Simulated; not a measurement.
Polymorphs of ZnS, each relaxed with HSE06 (plane waves, PAW):

A: rock salt (Fm-3m)
a = 5.078 Å, b = 5.078 Å, c = 5.078 Å, α = 90.00°, β = 90.00°, γ = 90.00°

| atom | site | symmetry | x | y | z |
|---|---|---|---|---|---|
| Zn | 4a | m-3m | 0.0000 | 0.0000 | 0.0000 |
| S | 4b | m-3m | 0.5000 | 0.5000 | 0.5000 |

B: zinc blende (F-43m)
a = 5.425 Å, b = 5.425 Å, c = 5.425 Å, α = 90.00°, β = 90.00°, γ = 90.00°

```csv
atom,site,symmetry,x,y,z
S,4c,-43m,0.2500,0.2500,0.2500
Zn,4a,-43m,0.0000,0.0000,0.0000
```

Q: Order them by energy per atom at 0 K (lowest first) at the level HSE06.

A: B (+0 meV/atom), A (+322 meV/atom)

Q: Give each one's gap.

A: A 0.72 eV; B 3.28 eV.

Not the usual ambient phase: A. All cells were relaxed under the symmetry of their starts (and spin orders); stability against distortions was not tested throughout.

Potentials: the later of the program's two PAW sets.
